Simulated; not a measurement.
A plane-wave DFT run (scalar-relativistic PAW potentials unless the input names others): input and command.

```yaml
crystal:
  lattice:
    - [6.4018395495, 0.0, 0.0]
    - [0.0, -6.4018395495, 0.0]
    - [0.0, 0.0, -6.4018395495]
  atom:
    - { symbol: In, position: [0.0, 1.0, 1.0] }
    - { symbol: In, position: [0.5, 0.5, 1.0] }
    - { symbol: In, position: [0.5, 1.0, 0.5] }
    - { symbol: In, position: [0.0, 0.5, 0.5] }
    - { symbol: Bi, position: [0.25, 0.25, 0.25] }
    - { symbol: Bi, position: [0.75, 0.75, 0.25] }
    - { symbol: "N", position: [0.75, 0.25, 0.75] }
    - { symbol: Bi, position: [0.25, 0.75, 0.75] }
basis:
  ecutwfc: 420
kpoints:
  mp_grid: { grid: [6, 6, 6] }
hamiltonian:
  xc: pbe
scf:
  occupations: { method: gaussian, width: 0.1 }
  max_iter: 60
output:
  forces: true
  eigenvalues: true
  stress: true
relax:
  adjacent_minimum: "off"
  f_tol: 0.015
  max_steps: 60
  cell: { stress_tol: 0.15 }
```

```bash
dft run input.yaml --threads 1 --pin off --max-ram 2560MiB --backend cpu --events-out ev --progress --plain --runs-dir out
```

Q: What is wrong with this input?

A: The program refuses it, because of a misspelt key (the key crystal.atoms typed as atom). With the key spelt rightly it is accepted.

Abridged log:
```
Error: YAML parse error: error: line 6 column 3: unknown field `atom`, expected one of checkpoint, saddle_side, structure_sha256, lattice, periodic, space_group, setting, atoms, reduce_to_primitive, conventional_axes, supercell, defects, symmetry, host
 --> <input>:6:3
  |
4 |     - [0.0, -6.4018395495, 0.0]
5 |     - [0.0, 0.0, -6.4018395495]
6 |   atom:
  |   ^ unknown field `atom`, expected one of checkpoint, saddle_side, structure_sha256, lattice, periodic, space_group, setting, atoms, reduce_to_primitive, conventional_axes, supercell, defects, symmetry, host
7 |     - { symbol: In, position: [0.0, 1.0, 1.0] }
8 |     - { symbol: In, position: [0.5, 0.5, 1.0] }
  |
```